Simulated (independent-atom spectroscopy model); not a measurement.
Simulated: specular X-ray reflectivity by Parratt recursion with Névot-Croce roughness and Henke factors; no beam divergence or background; θ is the grazing angle of incidence, not 2θ. Photon energy 17479.3 eV (λ = 0.7093 Å).

Question: A film of MoS₂ lies on Al₂O₃ (density 3.95 g/cm³, roughness 0.13 nm). What thickness, density and surface roughness give this curve?

(θ (°), log₁₀ R): (0.060, -0.01), (0.070, -0.01), (0.080, -0.01), (0.090, -0.01), (0.100, -0.01), (0.110, -0.01), (0.120, -0.02), (0.130, -0.03), (0.140, -0.08), (0.150, -0.76), (0.160, -0.75), (0.170, -1.08), (0.180, -1.39), (0.190, -1.30), (0.200, -1.45), (0.210, -1.78), (0.220, -1.82), (0.230, -1.75), (0.240, -1.87), (0.250, -2.14), (0.260, -2.23), (0.270, -2.14), (0.280, -2.17), (0.290, -2.36), (0.300, -2.56), (0.310, -2.52), (0.320, -2.45), (0.330, -2.52), (0.340, -2.73), (0.350, -2.86), (0.360, -2.78), (0.370, -2.73), (0.380, -2.82), (0.390, -3.02), (0.400, -3.12), (0.410, -3.03), (0.420, -2.97), (0.430, -3.06), (0.440, -3.26), (0.450, -3.35), (0.460, -3.25), (0.470, -3.19), (0.480, -3.28), (0.490, -3.46), (0.500, -3.56), (0.510, -3.46), (0.520, -3.39), (0.530, -3.46), (0.540, -3.64), (0.550, -3.75), (0.560, -3.66), (0.570, -3.58), (0.580, -3.63), (0.590, -3.80), (0.600, -3.93), (0.610, -3.86), (0.620, -3.76), (0.630, -3.78), (0.640, -3.94), (0.650, -4.10)

Answer: The curve was made with thickness 38.4 nm, density 4.97 g/cm³ and roughness 0.27 nm. In a fit the fringe spacing fixes the thickness, the fringe contrast, and the critical angle where the film's is the higher one, the density, and the decay at high angle the roughness. Three successive clear minima on this grid, from 0.5° to 0.6°, give λ/(2Δsin θ) ≈ 41 nm without a refraction correction.
